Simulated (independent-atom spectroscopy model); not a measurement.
# X-ray reflectivity of Rh / Si

Simulated: specular X-ray reflectivity by Parratt recursion with Névot-Croce roughness and Henke factors; no beam divergence or background; θ is the grazing angle of incidence, not 2θ. Photon energy 17479.3 eV; layers from the top.

```tsv
layer	density (g/cm³)	thickness (nm)	roughness of its top (nm)
Rh	11.57	4.85	0.84
Si	2.33	substrate	0.4
```

| θ (°) | log₁₀ R |
| --- | --- |
| 0.1 | -0.02 |
| 0.15 | -0.20 |
| 0.2 | -0.44 |
| 0.25 | -0.77 |
| 0.3 | -1.19 |
| 0.35 | -1.72 |
| 0.4 | -2.45 |
| 0.45 | -3.70 |
| 0.5 | -3.58 |
| 0.55 | -3.18 |
| 0.6 | -3.15 |
| 0.65 | -3.29 |
| 0.7 | -3.55 |
| 0.75 | -3.88 |
| 0.8 | -4.25 |
| 0.85 | -4.50 |
| 0.9 | -4.59 |
| 0.95 | -4.64 |
| 1 | -4.73 |
| 1.05 | -4.87 |
| 1.1 | -5.04 |
| 1.15 | -5.23 |
| 1.2 | -5.41 |
| 1.25 | -5.57 |
| 1.3 | -5.72 |
| 1.35 | -5.86 |
| 1.4 | -6.01 |
| 1.45 | -6.16 |
| 1.5 | -6.32 |
| 1.55 | -6.48 |
| 1.6 | -6.64 |
| 1.65 | -6.81 |
| 1.7 | -6.97 |
| 1.75 | -7.14 |
| 1.8 | -7.30 |
| 1.85 | -7.47 |
| 1.9 | -7.64 |
| 1.95 | -7.82 |
| 2 | -7.99 |
| 2.05 | -8.17 |

The reflectivity stays below one half from 0.2° on. Away from its ends the grid shows 1 minimum deeper than 0.02 in log₁₀ R, and log₁₀ R is -8.2 at 2.05°.
